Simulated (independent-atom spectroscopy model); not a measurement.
# Angle-resolved photoemission from 1.3 nm MoS₂ on Al₂O₃

Calculated: angle-resolved photoelectron peak ratio of a uniform film on a substrate, with effective attenuation lengths from TPP-2M inelastic mean free paths (nominal band gaps) corrected for elastic scattering by the single-scattering albedo, Dirac-Hartree-Slater cross sections, magic-angle geometry in the dipole approximation. Angles are from the surface normal. Film MoS₂ (5 g/cm³) on Al₂O₃ (3.95 g/cm³), photon energy 1486.7 eV, peaks Mo 3p3/2 (film) and O 1s (substrate).

Attenuation lengths: 1.77 nm for the film peak in the film, 1.58 nm for the substrate peak in the film and 2.06 nm in the substrate.

The ratio is R = R∞·[1 − exp(−d/(L_f cos θ))]/exp(−d/(L_s cos θ)), with L_f and L_s the first two lengths and R∞ = 0.4769 the ratio of the bulk signals, which holds the third.

```
emission angle (°)  film/substrate ratio
                 0                 0.564
                10                 0.577
                20                 0.620
                30                 0.704
                40                 0.859
                45                 0.984
                50                  1.17
                55                  1.44
```
